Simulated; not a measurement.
EuO (rock salt) is sheared across one {100} plane: the third cell vector gains the shift, so faults repeat every 7.4 Å. The cut lies between planes 2.48 Å apart; the cell height is held.

```xyz
6
Lattice="3.5111 0.0000 0.0000 0.0000 3.5111 0.0000 1.7556 1.7556 7.4483" Properties=species:S:1:pos:R:3 pbc="T T T"
O      1.4630     1.4630     6.2069
O      1.4630     1.4630     1.2414
O      3.2185     3.2185     3.7241
Eu     3.2185     3.2185     6.2069
Eu     3.2185     3.2185     1.2414
Eu     1.4630     1.4630     3.7241
```

In-plane vectors a = (3.511, 0.000) Å, b = (0.000, 3.511) Å, area 12.33 Å². The shift is s times the vector a (length 3.511 Å), so s = 1 restores the start. The shift is rigid: no atom relaxes. γ = [E(shift) − E(0)] / area.

Method: PBEsol (plane waves to 420 eV, PAW, scalar-relativistic). k mesh 11×11×11 (Γ-centred), Fermi-Dirac smearing 0.05 eV. E is the zero-smearing estimate. With partly filled bands, the k mesh leaves noise in γ, roughly 0.02 J/m² as judged from a few cases. Faults lie only 7.4 Å apart, and holding the cell height and the atoms raises γ above its relaxed value. EuO is run spin-polarised and with no Hubbard U. EuO was relaxed with its symmetry unable to fall. Relaxed EuO ends ferromagnetic. The relaxed volume of EuO is well below the measured one. Other magnetic orders were not checked, so this need not be the ground state. The filling of the f shell was not checked against other fillings, so treat energies with care. γ is measured from zero shift. The last digit holds for this mesh only.

```json
[
 {"s": "0.000", "γ (J/m²)": "0.00"},
 {"s": "0.083", "γ (J/m²)": "0.10"},
 {"s": "0.167", "γ (J/m²)": "0.39"},
 {"s": "0.250", "γ (J/m²)": "0.78"},
 {"s": "0.333", "γ (J/m²)": "1.19"},
 {"s": "0.417", "γ (J/m²)": "1.49"},
 {"s": "0.500", "γ (J/m²)": "withheld"},
 {"s": "0.583", "γ (J/m²)": "1.49"},
 {"s": "0.667", "γ (J/m²)": "1.19"},
 {"s": "0.750", "γ (J/m²)": "0.78"},
 {"s": "0.833", "γ (J/m²)": "0.39"},
 {"s": "0.917", "γ (J/m²)": "0.10"}
]
```

Fit a Fourier form (three harmonics of 1 − cos and sin) to the given rows and predict γ at s = 0.500.

Least squares on the 11 given rows: γ = (0.801)·[1 − cos(2πs)] + (-0.009)·[1 − cos(4πs)], in J/m²; root-mean-square residual 0.002 J/m². At 0.500 the fit gives 1.60 J/m²; the calculation gives 1.60 J/m², the same to the digits shown. 

(The slope of γ gives the shear force per area between the displaced halves; near zero shift its curvature is an elastic stiffness.)
